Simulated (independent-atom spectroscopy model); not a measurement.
**X-ray reflectivity of WO₃ / Cr / GaAs / SrTiO₃**

Simulated: specular X-ray reflectivity by Parratt recursion with Névot-Croce roughness and Henke factors; no beam divergence or background; θ is the grazing angle of incidence, not 2θ. Photon energy 8047.8 eV; layers from the top.

| layer | density (g/cm³) | thickness (nm) | roughness of its top (nm) |
| --- | --- | --- | --- |
| WO₃ | 6.68 | 13.9 | 0.4 |
| Cr | 7.1 | 3.51 | 0.78 |
| GaAs | 5.32 | 8.39 | 0.28 |
| SrTiO₃ | 5.12 | substrate | 0.64 |

| θ (°) | log₁₀ R |
| --- | --- |
| 0.09 | -0.02 |
| 0.13 | -0.02 |
| 0.17 | -0.03 |
| 0.21 | -0.04 |
| 0.25 | -0.06 |
| 0.29 | -0.09 |
| 0.33 | -0.24 |
| 0.37 | -0.64 |
| 0.41 | -1.60 |
| 0.45 | -1.39 |
| 0.49 | -1.28 |
| 0.53 | -1.51 |
| 0.57 | -2.06 |
| 0.61 | -2.83 |
| 0.65 | -2.39 |
| 0.69 | -2.12 |
| 0.73 | -2.12 |
| 0.77 | -2.35 |
| 0.81 | -2.86 |
| 0.85 | -3.54 |
| 0.89 | -3.05 |
| 0.93 | -2.79 |
| 0.97 | -2.79 |
| 1.01 | -3.00 |
| 1.05 | -3.38 |
| 1.09 | -3.72 |
| 1.13 | -3.56 |
| 1.17 | -3.37 |
| 1.21 | -3.36 |
| 1.25 | -3.53 |
| 1.29 | -3.89 |
| 1.33 | -4.14 |
| 1.37 | -3.89 |
| 1.41 | -3.71 |
| 1.45 | -3.74 |
| 1.49 | -3.96 |
| 1.53 | -4.39 |
| 1.57 | -4.64 |
| 1.61 | -4.30 |
| 1.65 | -4.08 |
| 1.69 | -4.05 |
| 1.73 | -4.20 |
| 1.77 | -4.60 |
| 1.81 | -5.21 |
| 1.85 | -4.84 |
| 1.89 | -4.47 |
| 1.93 | -4.37 |
| 1.97 | -4.48 |
| 2.01 | -4.81 |
| 2.05 | -5.44 |

The reflectivity stays below one half from 0.37° on. Away from its ends the grid shows 7 minima deeper than 0.02 in log₁₀ R, and log₁₀ R is -5.4 at 2.05°.
